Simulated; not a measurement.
A starting guess for MoSe:

```yaml
crystal:
  lattice:
    - [3.07604, 0.00000, 0.00000]
    - [0.00000, 3.07604, 0.00000]
    - [0.00000, 0.00000, 3.07604]
  atoms:
    - { symbol: Mo, position: [0.00000, 0.00000, 0.00000] }
    - { symbol: Se, position: [0.50000, 0.50000, 0.50000] }
```

Problem. What pressure does plane-wave PAW r²SCAN find here?

Solution. 12.6 GPa.

Problem. Cell and atoms are relaxed under the start's symmetry. What changes?

Solution. The volume grows by 5.9 % and the energy changes by -32 meV/atom; space group Pm-3m. Structure at the end of this first relaxation, on a coarse k-mesh:
```yaml
crystal:
  lattice:
    - [3.13500, 0.00000, 0.00000]
    - [0.00000, 3.13500, 0.00000]
    - [0.00000, 0.00000, 3.13500]
  atoms:
    - { symbol: Mo, position: [0.00000, 0.00000, 0.00000] }
    - { symbol: Se, position: [0.50000, 0.50000, 0.50000] }
```

A made-up cell: these elements were put on the sites of a structure type; neither database checked (COD, Materials Project) lists it. Whether it is the stable phase at ambient conditions was not checked. Symmetry was held in the r²SCAN relaxation; its stability against distortions is not shown here. The run is not spin-polarised.

Potentials: the earlier of the program's two PAW sets. The files were generated under PBE; for other functionals the program regenerates the frozen cores, and for LDA and PBEsol the local potential too.
